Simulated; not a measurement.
## Computed properties of CrCuO2

CrCuO2:
```
CELL_PARAMETERS angstrom
      4.92672     0.00000     0.00000
      0.00000     2.95698     0.00000
     -1.55358     0.00000     5.74489
ATOMIC_POSITIONS crystal
  Cu 0.00000 0.00000 0.00000
  Cr 0.50000 0.00000 0.50000
  O  0.10317 0.00000 0.31935
  O  0.89683 0.00000 0.68065
  Cu 0.50000 0.50000 0.00000
  Cr 0.00000 0.50000 0.50000
  O  0.60317 0.50000 0.31935
  O  0.39683 0.50000 0.68065
```
The run is spin-polarised; directions of the spins, atom by atom: 0 ↑ 0 0 0 ↓ 0 0.

Space group C2/m (No. 12); conventional cell a = 4.927 Å, b = 2.957 Å, c = 5.951 Å, α = 90.00°, β = 105.13°, γ = 90.00°.

Method: PBEsol in a plane-wave PAW code. Structure relaxed to zero pressure with the same functional. Other levels are named where they apply.

Cell and energy:

```
Quantity                                                       Value
-----------------------------------------------------  -------------
Volume per atom                                             10.46 Å³
Density                                                   5.85 g/cm³
Formation energy from the elements (no fitted shifts)  -1.40 eV/atom
```

Electronic structure:

```
Item                                                                                                                           Result
----------------------------------------  -------------------------------------------------------------------------------------------
Band gap                                                                                                           1.16 eV (indirect)
Valence-band maximum                      off the standard path, at k = (0.172, 0.401, -0.292) in fractions of the reciprocal vectors
Conduction-band minimum                   off the standard path, at k = (0.354, 0.000, -0.188) in fractions of the reciprocal vectors
Smallest direct gap on the standard path                                                                                      1.49 eV
Electron effective mass                                                                         0.68, 0.97, 1.2 mₑ (principal values)
Hole effective mass                                                                               1.6, 3.4, 5.3 mₑ (principal values)
```

Magnetism:

```
Item                       Result
--------------  -----------------
Magnetic order  antiferromagnetic
Net moment       0.00 μB per atom
```

Mechanics:

```
Quantity                                Value
----------------------------------  ---------
Bulk modulus (Birch–Murnaghan fit)  1390 kbar
Pressure derivative B′                    2.6
```

Charges:

```
Quantity                              Result
-------------  -----------------------------
Bader charges  Cu +0.55, Cr +1.71, O -1.13 e
```

The cell lies within 0.15 Å of space group R-3m, so the lower symmetry may be a remainder of the relaxation or due to the spin order. Symmetry was held in the PBEsol relaxation, as lowered by the spin order. The final state is antiferromagnetic, chosen from 4 collinear starts compared on coarse meshes (ties went to the first, and starts can fall back to one state), not a proven ground state. No Hubbard U is applied. Point labels and valley counts follow the cell and symmetry of the run, lower than the named group. The references are the lowest solids computed at this level, not always the standard phases (solids in place of the gases).

Potentials: the later of the program's two PAW sets.
